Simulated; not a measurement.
NbNF2 in space group P4/mmm (No. 123; Nb on 1a, N on 1b, F on 2f) at seven volumes, r²SCAN in a plane-wave PAW code, shape and atoms relaxed at each. One row is withheld.

| V (Å³/atom) | P (GPa) |
|---|---|
| 14.725 | 15.64 |
| 15.211 | 9.46 |
| 15.696 | 4.30 |
| 16.182 | 0.01 |
| 16.667 | -3.58 |
| 17.153 | -6.64 |
| 17.638 | ? |

Task: Fit the shown pressures and predict the withheld one.

Result: Third-order Birch–Murnaghan: P = (3/2)B₀(x^(7/2) − x^(5/2))[1 + (3/4)(B′ − 4)(x − 1)] with x = (V₀/V)^(2/3). Least squares on the six rows gives V₀ = 16.182 Å³/atom, B₀ = 131.2 GPa, B′ = 4.93. At V = 17.638, x = 0.9442 and P = -9.15 GPa. The run itself gave -9.24 GPa.

The start of the workflow was typed in or built on a structure type; neither database checked (COD, Materials Project) lists it. Whether it is the stable phase at ambient conditions was not checked. Symmetry was held in the r²SCAN relaxation; whether a distortion lowers the energy is not shown. The runs began spin-polarised: the four smaller volumes kept small opposed moments of about 0.1 μB on Nb and N, and the three larger ones, the withheld one among them, ended without moments. The cell computed holds one Nb atom, so no antiferromagnetic order among Nb atoms was within reach. Other orbital occupations within this spin state were not tried.

Potentials: the later of the program's two PAW sets.
